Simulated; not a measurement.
**GaN with Sn replacing Ga: ¹¹⁹Sn Mössbauer parameters**

Cell: a supercell of GaN (wurtzite type, P6_3mc) built from a structure deposited in the COD, with the ions relaxed around the defect (PBE).

```
Sn Ga N
1.0
     6.36000    0.00000    0.00000
    -4.77000    8.26188    0.00000
     0.00000    0.00000   10.33200
Sn Ga N
1 23 24
Direct
  0.16696 0.22269 0.99858
  0.16673 0.22239 0.50007
  0.16466 0.55854 0.00030
  0.16567 0.55608 0.49926
  0.16613 0.88489 0.00043
  0.16580 0.88761 0.49918
  0.66771 0.22360 0.00100
  0.66771 0.22354 0.49931
  0.67443 0.56031 0.00017
  0.66871 0.55642 0.49947
  0.66020 0.88337 0.00041
  0.66537 0.88727 0.49931
  0.33558 0.10872 0.25379
  0.33485 0.10949 0.74376
  0.33702 0.44907 0.25368
  0.33593 0.44778 0.74397
  0.33281 0.77734 0.25019
  0.33252 0.77722 0.74819
  0.82733 0.10851 0.25374
  0.82915 0.10921 0.74387
  0.83340 0.44481 0.25025
  0.83346 0.44474 0.74892
  0.83375 0.77807 0.25017
  0.83409 0.77826 0.74865
  0.16682 0.22245 0.19695
  0.16674 0.22242 0.69041
  0.16640 0.55501 0.18789
  0.16525 0.55579 0.68742
  0.16699 0.88924 0.18800
  0.16612 0.88785 0.68728
  0.66647 0.22194 0.18840
  0.66766 0.22345 0.68725
  0.66651 0.55553 0.18780
  0.66893 0.55647 0.68777
  0.66669 0.88898 0.18798
  0.66525 0.88732 0.68753
  0.33342 0.11091 0.44029
  0.34018 0.10550 0.93392
  0.33385 0.44495 0.44041
  0.34230 0.45594 0.93422
  0.33315 0.77762 0.43761
  0.33185 0.77681 0.93686
  0.83277 0.11069 0.44032
  0.81755 0.10479 0.93412
  0.83333 0.44463 0.43762
  0.83240 0.44374 0.93810
  0.83346 0.77785 0.43766
  0.83592 0.78013 0.93755
```

Atom numbers follow the list; atoms alike are taken as one site, whose name carries the number of the first.

Level of theory: DFT, PBE, plane waves and PAW, scalar-relativistic, 420 eV cutoff, Γ-centred 4×3×2 k-points, Fermi–Dirac smearing 0.01 eV, cell charge +1.

Isomer shifts (against SnO₂) follow from the electron density at the nucleus, δ = α(ρ − ρ₀), with α = 0.099 mm s⁻¹ a₀³ and ρ₀ = 183191.44 a₀⁻³ from a line fitted to 8 measured compounds at this level of theory (rms miss 0.12 mm/s). ΔE_Q = ½eQV_zz(1 + η²/3)^½ with Q = -0.132 b for the 23.9 keV state.

(1) Where do the absorption lines lie?

## Answers

(1) Sn (1 atom a cell): δ = 0.85, |ΔE_Q| = 0.13 mm/s, a doublet too narrow to resolve, seen as one line at 0.85 mm/s.

The defect repeats with the cell of 48 atoms, so it feels its images: sites between two images don't show the values beside a lone defect, and zeros or small values of η there can come from the images' arrangement. A uniform background compensates the cell's charge. Without spin–orbit coupling (the program notes it for Sn) the gradients can shift by some per cent, and by up to a factor of two, as the program warns. The cell keeps the host's lattice, where the PBE pressure is 11 GPa (in a charged cell this depends on the convention for the mean potential).

The relaxation (5 steps) took 6.6 min of wall time (26 min of CPU time) and 4.3 GiB at its peak, on 4 threads of Arm Neoverse V1 (aarch64; 8 cores open to the job, memory cap 8.0 GiB, no GPU), a shared host with a load of 0.3 a core.
